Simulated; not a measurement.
Input file for the program:

Input:
```yaml
crystal:
  lattice:
    - [3.4338704249, 0.0, 0.0]
    - [-1.7169352125, 2.9738190213, 0.0]
    - [0.0, 0.0, 5.6609449479]
  atoms:
    - { symbol: Be, position: [0.3333333333, 0.6666666667, 0.9994736134] }
    - { symbol: S, position: [0.6666666667, 0.3333333333, 0.1255263866] }
    - { symbol: Be, position: [0.6666666667, 0.3333333333, 0.4994736134] }
    - { symbol: S, position: [0.3333333333, 0.6666666667, 0.6255263866] }
kpoints:
  mp_grid: { grid: [9, 9, 5] }
  band_path:
    path:
      - [[0.0, 0.0, 0.0], [0.5, 0.0, 0.0], [0.3333333333, 0.3333333333, 0.0], [0.0, 0.0, 0.0], [0.0, 0.0, 0.5], [0.5, 0.0, 0.5], [0.3333333333, 0.3333333333, 0.5], [0.0, 0.0, 0.5]]  # Γ-M-K-Γ-A-L-H-A
      - [[0.5, 0.0, 0.5], [0.5, 0.0, 0.0]]  # L-M
      - [[0.3333333333, 0.3333333333, 0.5], [0.3333333333, 0.3333333333, 0.0]]  # H-K
      - [VBM, CBM]
    npoints: 12
hamiltonian:
  xc: r2scan
  pseudopotentials: { paw: { folder: ./paw }, kind: paw }
scf:
  n_extra_bands: 8
  convergence: { dr2_threshold: 0.0000000001 }
  occupations: { method: fixed }
checkpoint: { write: static.run }
output:
  forces: true
  stress: true
  eigenvalues: true
  cutoff_correction: 700 eV
  dos:
    e_range: [-15.0, 12.0]
    de: 0.05
    nscf_kmesh: { grid: [14, 14, 8] }
    projected: { site_lists: { cell: [Be, S] } }
```

Output (shortened):

```
Pseudopotential: Be, paw, valence charge 2
Pseudopotential: S, paw, valence charge 6
Functional definition: r2SCAN
Crystal: 4 atoms, lattice volume = 57.808 Å³
Basis set: ecut = 500 eV, 1473 PW (Γ), exchange–correlation on 108×108×180 points (64 copies of the dense FFT grid, shifted against one another)
Bands: 16, of which v1, the nominal top of the filled ones, is band 8 counted from 1 (7 counted from 0)
Symmetry: 12 space group operations
Space group: P63mc (ITA 186), of the structure as read, at distance tolerance 3.9e-5 Å
k-points: 36 of 405 (time reversal used)
SCF iter   1: F=—  HF=-2003.004596 eV  |F-HF|=—  |Δ(HF+E_count)|=         —  Δρ=4.19e-2  dr2=9.39e-1  dr2_τ=6.88e-2  ethr=3.10e-3  ⟨swp⟩=5.5  Hψ=3249  notcnv=0  defer=199
preconditioner: auto → none
SCF iter   2: F=—  HF=-2003.115585 eV  |F-HF|=—  |Δ(HF+E_count)|=   1.11e-1  Δρ=2.07e-2  dr2=1.83e-1  dr2_τ=2.66e-3  ethr=3.10e-3  ⟨swp⟩=2.9  Hψ=1234  notcnv=0  defer=198
SCF iter   3: F=—  HF=-2003.163836 eV  |F-HF|=—  |Δ(HF+E_count)|=   4.83e-2  Δρ=3.52e-3  dr2=1.01e-2  dr2_τ=1.24e-3  ethr=1.14e-3  ⟨swp⟩=3.0  Hψ=790  notcnv=0  defer=205
SCF iter   4: F=—  HF=-2003.162078 eV  |F-HF|=—  |Δ(HF+E_count)|=   1.76e-3  Δρ=8.06e-4  dr2=2.96e-4  dr2_τ=7.25e-6  ethr=6.30e-5  ⟨swp⟩=2.0  Hψ=808  notcnv=0  defer=212
SCF iter   5: F=—  HF=-2003.162310 eV  |F-HF|=—  |Δ(HF+E_count)|=   2.32e-4  Δρ=1.69e-4  dr2=1.30e-5  dr2_τ=1.05e-6  ethr=1.85e-6  ⟨swp⟩=2.1  Hψ=854  notcnv=0  defer=212
SCF iter   6: F=—  HF=-2003.162311 eV  |F-HF|=—  |Δ(HF+E_count)|=   1.71e-6  Δρ=2.68e-5  dr2=3.22e-7  dr2_τ=3.68e-8  ethr=8.12e-8  ⟨swp⟩=2.6  Hψ=771  notcnv=0  defer=101
SCF iter   7: F=—  HF=-2003.162312 eV  |F-HF|=—  |Δ(HF+E_count)|=   6.02e-7  Δρ=3.15e-6  dr2=5.59e-9  dr2_τ=1.56e-10  ethr=2.01e-9  ⟨swp⟩=2.3  Hψ=872  notcnv=0  defer=81
SCF iter   8: F=-2003.162312 eV  HF=-2003.162312 eV  |F-HF|=8.05e-11  |Δ(HF+E_count)|=   4.04e-9  Δρ=4.69e-7  dr2=6.46e-11  dr2_τ=7.28e-12  ethr=1.00e-12  ⟨swp⟩=11.5  Hψ=4530  notcnv=0
SCF 1 converged in 8 iterations: F = -2003.162312 eV  dr2 = 6.46e-11
NSCF: frozen V_eff on 28 k-points
NSCF: frozen V_eff on 28 k-points
NSCF: frozen V_eff on 28 k-points
NSCF: frozen V_eff on 22 k-points
NSCF: frozen V_eff on 11 k-points
NSCF: frozen V_eff on 14 k-points
NSCF: frozen V_eff on 8 k-points
NSCF: frozen V_eff on 6 k-points
NSCF: frozen V_eff on 3 k-points
NSCF: frozen V_eff on 124 k-points
NSCF: frozen V_eff on 120 k-points
SCF converged after 8 iterations
Free energy (F): -2003.162312 eV
Harris-Foulkes:  -2003.162312 eV  (|F-HF|=8.05e-11)
Internal energy: -2003.162312 eV  (E = F + TS)
E sigma→0 (E₀):  -2003.162312 eV
Estimated correction to a cutoff of 700 eV: -0.001602 eV
Fermi energy:    5.073966 eV
--- Per-component energies (eV) ---
  E_band       = -5.100658
  E_kinetic    = 254.089447
  E_local      = -243.473920  (includes V_loc(G=0)·N_el)
  E_nonlocal   = 74.977327
  E_hartree    = 73.049414
  E_xc         = -208.340089
  E_vxc        = -224.435659  (∫ρ·V_xc dr)
  E_paw        = -1354.776723  (= ΣΔE_a)
  E_vpaw       = -22.680210  (= ΣTr[D̂ρ^β])
  E_aug_tail   =  0.000000  (compensation charges beyond the density's cutoff)
  E_vtau       = 10.323573  (kinetic-family band-sum trace: ∫τ·v_τ [+ j·A + Jᵃ·Aᵃ] dr)
  E_ewald      = -598.444180
  E_core_change = -0.243588  (= ΣΔE_core)
  E_smearing   =  0.000000  (= −TS)
  E_closure    =  0.000000  (closes the sum)
  Σ components = -2003.162312   (vs F -2003.162312, Δ=0.00e0)
  [band-id]    e_kinetic+e_local+e_nonlocal+2·e_hartree+e_vxc+e_vpaw+e_augmentation_tail+e_vtau = -5.100613   (vs E_band -5.100658, Δ=4.44e-5)
--- Forces (eV/Å), atoms counted from 1 ---
  atom   1  Be     0.00000000     0.00000000     0.00022593
  atom   2  S      0.00000000     0.00000000    -0.00021265
  atom   3  Be     0.00000000     0.00000000     0.00022593
  atom   4  S      0.00000000     0.00000000    -0.00021265
  max |Σ_I F_I| component: 2.66e-5 eV/Å
--- Stress (GPa, compression-positive) ---
       -0.003643       0.000000       0.000000
        0.000000      -0.003643       0.000000
        0.000000       0.000000       0.007231
  P = ⅓ Tr σ =  0.0000 GPa ( 0.000 kbar)
--- Band table (eV; the first three rows and the last of 36) ---
  k-point 0: bands = ["-9.2359", "-7.6133", "-0.9258", "3.9158", "3.9158", "4.9107", "5.0740", "5.0740", "10.7834", "11.0900", "11.0900", "11.2148", "11.8535", "13.0890", "13.0890", "16.1310"]
  k-point 1: bands = ["-9.1199", "-7.8298", "-0.4443", "4.0097", "4.0097", "4.1076", "4.9422", "4.9422", "10.8408", "11.2140", "11.2140", "11.4189", "12.3483", "12.7913", "12.7913", "16.5921"]
  k-point 2: bands = ["-8.7896", "-8.3091", "0.8053", "2.4649", "4.2693", "4.2693", "4.6228", "4.6228", "11.0058", "11.2430", "11.5878", "11.5878", "12.1697", "12.1697", "13.9730", "15.8288"]
  k-point 35: bands = ["-7.1297", "-7.1297", "0.1043", "0.1043", "0.6285", "1.2080", "3.3209", "3.3209", "11.2594", "11.2594", "11.2948", "13.2633", "15.0625", "15.0625", "15.9478", "16.3339"]
```

Cost: roughly 50 core-seconds on shared cores.

Space group P6_3mc (wurtzite). The start of the workflow was typed in or built on a structure type; neither database checked (COD, Materials Project) lists it. COD files the formula under space group No. 216, so this cell is another polymorph or a model. Its standing as an ambient phase is unchecked. The r²SCAN relaxation kept the symmetry of its start; its stability against distortions is not shown here.

Potentials: the earlier of the program's two PAW sets. The files were generated under PBE; for other functionals the program regenerates the frozen cores, and for LDA and PBEsol the local potential too.

The program is a plane-wave DFT code.
